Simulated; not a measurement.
AlBN2:
```
CELL_PARAMETERS angstrom
      2.84984     0.00000     0.00000
     -1.42492     2.46803     0.00000
      0.00000     0.00000     4.66471
ATOMIC_POSITIONS crystal
  B  0.33333 0.66667 0.01908
  N  0.33333 0.66667 0.34420
  Al 0.66667 0.33333 0.50070
  N  0.66667 0.33333 0.90602
```

Relaxed with PBEsol. Independent-particle spectrum: no excitons, no local fields, no scissors shift; 0.1 eV broadening; ε₁ of the summed bands alone.

Question: Tabulate the dielectric function from DFT-PBEsol with PAW potentials.

Answer: 

```
E (eV)  ε₁ xx  ε₂ xx  ε₁ zz  ε₂ zz
------  -----  -----  -----  -----
0.0      4.99   0.00   5.05   0.00
0.4      5.00   0.00   5.06   0.00
0.8      5.03   0.00   5.08   0.00
1.2      5.07   0.00   5.13   0.00
1.6      5.14   0.00   5.19   0.00
2.0      5.22   0.00   5.28   0.00
2.4      5.34   0.00   5.40   0.00
2.8      5.49   0.00   5.54   0.00
3.2      5.68   0.00   5.73   0.00
3.6      5.92   0.00   5.98   0.00
4.0      6.26   0.00   6.30   0.00
4.4      6.74   0.00   6.73   0.00
4.8      7.54   0.00   7.36   0.00
5.2      9.30   0.61   8.41   0.01
5.6      9.83   3.38  10.65   0.61
6.0      8.13   6.12  12.60   4.96
6.4      5.66   5.35  10.79   9.90
6.8      4.47   7.09   3.12  11.20
7.2      4.99   3.36   1.71   4.70
7.6      6.14   4.86   2.93   5.01
8.0      4.81   4.88   4.74   5.01
8.4      5.71   5.00   3.33   6.51
8.8      6.75   6.65   2.84   5.94
9.2      5.04   7.62   1.60   5.29
9.6      4.98   8.72   3.19   3.60
10.0     1.08   8.72   4.57   5.76
10.4     0.72   7.56   2.49   6.96
10.8     0.60   6.75   2.63   6.80
11.2     0.14   6.66   0.59   7.59
11.6    -0.56   6.64   0.02   6.16
12.0    -1.04   6.30   0.18   7.10
```

Question: From ε at 6.5 eV (xx: 5.90 + 4.74i), find n, k, the normal reflectivity and the absorption coefficient.

Answer: n = 2.60, k = 0.913, R = 25 %, α = 2kE/ħc = 600000 cm⁻¹.

With all bands, ε∞ without local fields is 5.11 (xx = yy), 5.17 (zz). DFPT, with local fields, gives 4.94 (xx = yy), 4.95 (zz).

Space group P3m1. The start of the workflow was typed in or built on a structure type; neither database checked (COD, Materials Project) lists it. Whether it is the stable phase at ambient conditions was not checked. The PBEsol relaxation kept the symmetry of its start; whether a distortion lowers the energy is not shown.

Potentials: the earlier of the program's two PAW sets. The files were generated under PBE; for other functionals the program regenerates the frozen cores, and for LDA and PBEsol the local potential too.
